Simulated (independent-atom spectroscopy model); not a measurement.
## Electron backscattering and penetration of Sr₃GeO₅

Material: Sr₃GeO₅, density 4.99 g/cm³ (from a DFT-relaxed cell). Monte Carlo simulation with 6000 electron tracks, free-atom Dirac elastic cross sections and the Joy-Luo stopping power; no straggling, secondaries or channelling.

Input settings:

```yaml
task: "sem"
elements: ["Sr", "Ge", "O"]
counts: [3, 1, 5]
density: 4.99   # g/cm^3
beam_energy: [5, 7, 50]   # keV
tilt: 60   # deg
```

Beam tilt 60° from the normal.

| beam (keV) | backscatter coefficient | mean exit energy / beam energy | depth holding 99 % of tracks (nm) | median deposition depth (nm) | radius holding 90 % of exits (nm) |
| --- | --- | --- | --- | --- | --- |
| 5 | 0.48 | 0.76 | 170 | 44 | 110 |
| 7 | 0.49 | 0.76 | 300 | 73 | 190 |
| 50 | 0.51 | 0.79 | 7700 | 2100 | 4800 |

Run: 1.3 s of CPU time on 1 thread of Intel(R) Xeon(R) Processor @ 2.60GHz (shared host), peak memory 0.87 GiB.
